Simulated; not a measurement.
## SrH12Br2O6, one structure, two calculations

Cell: an entry of the Crystallography Open Database (COD), its atoms then relaxed with PBE in this cell.

Space group P321 (No. 150); a = 8.2040, c = 4.1590 Å, γ = 120.00°.

| site | Wyckoff | site symmetry | x | y | z |
| --- | --- | --- | --- | --- | --- |
| Sr | 1a | 32. | 0.0000 | 0.0000 | 0.0000 |
| H2 | 6g | 1 | 0.0959 | 0.4332 | 0.9056 |
| H8 | 6g | 1 | 0.3447 | 0.2356 | 0.5136 |
| Br | 2d | 3.. | 0.3333 | 0.6667 | 0.5847 |
| O16 | 3f | .2. | 0.7839 | 0.0000 | 0.5000 |
| O19 | 3e | .2. | 0.3132 | 0.0000 | 0.0000 |

One atom of each set is listed.

First run. The numbers come from a DFT calculation (PBE, plane waves and PAW, scalar-relativistic, 420 eV cutoff, Γ-centred 3×3×5 k-points, Fermi–Dirac smearing 0.02 eV).

| site | V_zz (10²¹ V/m²) | η |
| --- | --- | --- |
| Sr | 0.92 | 0.00 |
| H2 | 3.64 | 0.14 |
| H8 | 3.55 | 0.11 |
| Br | -6.89 | 0.00 |
| O16 | -13.55 | 0.78 |
| O19 | -14.95 | 0.72 |

Second run. The same atoms and settings, except that the functional is r2SCAN and the cutoff is 500 eV.

(1) Given the first result, estimate the second.

Results:

(1) 

| site | V_zz | η | change of V_zz |
| --- | --- | --- | --- |
| Sr | 1.00 | 0.00 | +0.08 |
| H2 | 3.55 | 0.15 | -0.09 |
| H8 | 3.47 | 0.12 | -0.08 |
| Br | -6.18 | 0.00 | +0.71 |
| O16 | -13.92 | 0.78 | -0.37 |
| O19 | -15.29 | 0.73 | -0.34 |

The largest change of V_zz is on Br, from -6.89 to -6.18. In per cent, |V_zz| changes by +9 on Sr, -2 on H, -10 on Br, +2 to +3 on O (all sites that start above 0.5).

Without spin–orbit coupling (the program notes it for Sr) the gradients can shift by some per cent, and by up to a factor of two, as the program warns. The lattice is static: at room temperature water may turn and average the couplings of its hydrogen. The entry's hydrogen positions were far off; the other atoms hardly move on relaxation.
For the second run: The largest force is 0.5 eV/Å, so the atoms aren't at the calculated equilibrium and relaxing them would move these values.

Of two timed runs behind this (inputs of 21 atoms), the shorter took 45 s of wall time and the longer 1.7 min, on 2 threads of Intel Xeon at 2.5 GHz (Skylake/Cascade Lake). Launch command: `dft run input.yaml --threads 2 --pin off --max-ram 5120MiB --backend cpu --events-out ev --progress --plain --runs-dir out`. The hosts were shared, so the times are rough. The program was a development build.
